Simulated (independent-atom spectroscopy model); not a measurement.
# Ion backscattering of CsMo₃Se₃

Material: CsMo₃Se₃, density 5.891 g/cm³ (from a DFT-relaxed cell). Simulated ion backscattering from a thin film (Rutherford cross sections with L'Ecuyer screening, mean atomic weights, no energy loss or resonances); ideal resolution, and atoms about as light as the ion give no peak.

Conditions: 2 MeV ⁷Li ions, scattering angle 120°.

| energy (keV) | assignment | relative intensity | kinematic factor | cross section (b/sr) |
| --- | --- | --- | --- | --- |
| 1531 | Se | 65.5 | 0.7654 | 5.89 |
| 1605 | Mo | 100.0 | 0.8027 | 8.98 |
| 1707 | Cs | 57.1 | 0.8534 | 15.4 |

Task: How do the shares of the listed intensity compare with the atomic fractions?

Result: Mo: 44.9 % of the intensity, 42.9 % of the atoms; Se: 29.4 % of the intensity, 42.9 % of the atoms; Cs: 25.6 % of the intensity, 14.3 % of the atoms. The Rutherford cross section grows roughly as Z².
